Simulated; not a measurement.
A scan (energy against volume; even scaling of the relaxed cell, symmetry kept) gave these values. Calculation: PBEsol (plane waves to 420 eV, PAW, scalar-relativistic).

| Property | Value |
|---|---|
| Bulk modulus at fixed cell shape B₀ (third-order Birch-Murnaghan fit) | 257 GPa |
| Pressure derivative B₀′ (fit) | 4.3 |
| Equilibrium volume of the fit | 14.04 Å³/atom |

Question: Of these crystals, all scanned alike, which one is it?
A) Mo₅Si₃ (space group I4/mcm)
B) Al₃Pt₂ (space group P-3m1)
C) LaFeAsO (space group P4/nmm)
D) Ga₂S₃ (space group Cc)

Answer: A, Mo₅Si₃ (space group I4/mcm). The others have, for the bulk modulus at fixed cell shape: Ga2S3 36.3 GPa, Al3Pt2 165 GPa, LaFeAsO 106 GPa

Al3Pt2 is run without spin polarisation. All were relaxed with their symmetry unable to fall. LaFeAsO is run without spin polarisation and with no Hubbard U. Mo5Si3 is run without spin polarisation. Spin-orbit coupling is left out. The relaxation of LaFeAsO began in P2_1/c and ended in this group. This structure of Al3Pt2 comes from the Materials Project and wasn't matched to a measured cell, so whether it has been observed is unchecked. With the shape held, the modulus is that of even scaling; a crystal free to change shape is softer.

(A scan under strain: stresses follow from slopes of the energy per volume, elastic moduli from its curvatures.)
